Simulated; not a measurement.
Consider the following.

Starting cell, TaC (rock salt):

```
CELL_PARAMETERS angstrom
      0.00000     4.47586     4.47586
      2.23793     0.00000     2.23793
      2.23793     2.23793     0.00000
ATOMIC_POSITIONS crystal
  C  0.00000 0.00000 0.00000
  C  0.50000 0.00000 0.00000
  Ta 0.25000 0.50000 0.50000
  Ta 0.75000 0.50000 0.50000
```

In each cell atom 3 (Ta, nearest neighbour C at 2.238 Å; its periodic images, 3.2 Å or more away, move with it) moves by s·(-1.000, 0.000, 0.000) (towards the nearest neighbour), the rest being held.

These are PBE (plane waves to 420 eV, PAW, scalar-relativistic) values and carry that method's errors. k mesh 7×14×14 (Γ-centred), Fermi-Dirac smearing 0.05 eV. E stands for the smeared free energy. With partly filled bands, energies and forces of such displacements shift with the k mesh and the smearing. Spin-orbit coupling is left out, though Ta is heavy. TaC is run without spin polarisation. TaC was relaxed with its symmetry unable to fall. ΔE is measured from the undisplaced structure.

The scan covers s from -0.220 to 0.220 Å in 11 points.

Problem. Is the energy the same for equal positive and negative displacements?

Solution. Even: the same for both signs. With its periodic images moving along, the atom's site symmetry in this cell is -3m.

Problem. What is the energy change at s = 0.220 Å?

Solution. 277 meV/cell.

Problem. What force acts on the atom along the line at s = -0.220 Å?

Solution. 3.01 eV/Å.

Problem. What is the force constant k = d²E/ds² of this move at s = 0?

Solution. 9.25 eV/Å².

(A displaced cell: forces are minus the slopes of the energy, force constants its curvatures, and phonons follow from these.)
